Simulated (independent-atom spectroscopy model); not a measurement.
**PrS₂: microprobe k-ratios**

Material: PrS₂, density 5.172 g/cm³ (from a cell in the Crystallography Open Database). Simulated microprobe data: single-scattering Monte Carlo (8000 tracks, Dirac elastic cross sections, Joy-Luo stopping), k-ratios against notional pure-element standards, absorption on the way out, no fluorescence or Coster-Kronig feeding. H to Be give no line.

Input settings:

```yaml
task: "epma"
elements: ["Pr", "S"]
counts: [1, 2]
density: 5.172   # g/cm^3
beam_energy: 10.0   # keV
take_off_angle: 40   # deg
```

Beam 10 keV at normal incidence, take-off angle 40°.

```
 line  mass share (%)  k-ratio  k / mass fraction  escaping fraction  mean depth (nm)
Pr Lα            68.7    0.599               0.87               0.97              110
 S Kα            31.3    0.334               1.07               0.84              160
```

Run: 0.46 s of CPU time on 1 thread of Intel(R) Xeon(R) Processor @ 2.60GHz (shared host), peak memory 0.87 GiB. The time includes the standards where they had not yet been cached.
